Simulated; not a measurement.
**How far is this LiNbO₂ from the hull?**

Theory: DFT PBE, scalar-relativistic, plane waves, PAW. All cells share a 420 eV cutoff and Γ-centred k meshes spaced at most about 0.3 Å⁻¹ (about 0.25 or finer for metals, 2π included). No spin polarisation.

The zero of energy is the elements' standard structures at the same level (O₂ as a molecule); no fitted shifts are applied.

These are static total energies at zero pressure. A magnetic state wasn't ruled out in cells without spin, among them I4/mmm.

The competitors are the elements and 20 reference phases of this chemical system (from databases or known types, among them Li2NbO3, Li2O, Li3NbO4, Li5NbO5, Li8Nb2O9, LiNb3O8, LiNbO2, LiNbO3), relaxed at the same level; some compounds that the Crystallography Open Database lists (LiO3) aren't among them, so the margin is a lower bound.

The candidate was reached from: random cell.

```xyz
4
Lattice="-1.9964 1.9964 3.6489 1.9964 -1.9964 3.6489 1.9964 1.9964 -3.6489" Properties=species:S:1:pos:R:3 pbc="T T T"
Li    0.0000    0.0000    3.6489
Nb    0.0000    0.0000    0.0000
O     1.9964    0.0000    0.0000
O     0.0000    1.9964    0.0000
```

Question: Is it stable, and against what?

Answer: Not the lowest form: another structure of the same formula lies lower. Its formation energy is -1.776 eV/atom. The lowest competing phase at this composition is this:

| phase | space group | source | share of atoms | ΔE_f (eV/atom) |
| --- | --- | --- | --- | --- |
| LiNbO2 | P6_3/mmc (No. 194) | COD | 1.0000 | -2.390 |

The candidate lies 0.61 eV/atom above this phase. Its margin to the true hull is at least that. The candidate matches no cell in the subsets of the Crystallography Open Database and the Materials Project at hand. A phase this far over the hull is unlikely to be made.
